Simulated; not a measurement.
# Two-dimensional Ge, first-principles data

Ge:
```
CELL_PARAMETERS angstrom
      5.78616     0.00000     0.00000
      0.00000     5.78616     0.00000
      0.00000     0.00000    27.00000
ATOMIC_POSITIONS crystal
  Ge 0.79382 0.50000 0.50766
  Ge 0.20618 0.50000 0.50766
  Ge 0.50000 0.79382 0.49234
  Ge 0.50000 0.20618 0.49234
```
Free-standing layer in the xy plane with vacuum along z and no interaction between images.

Method: PBE (plane waves, PAW). Lattice and atoms are relaxed at this level; other levels are named.

**Structure**

```json
{
  "In-plane lattice": "a = 5.786 Å",
  "distance_between_the_outermost_nuclei": "0.41 Å"
}
```

**Electronic structure**

```json
{
 "electronic_character": "metallic",
 "work_function": "4.61 eV"
}
```

Space group P-4m2. The layer was typed in or built on a layer type; whether it exists free-standing was not checked. The cell was relaxed with PBE under the symmetry of its start; its stability against distortions is not shown here.

Potentials: the later of the program's two PAW sets.
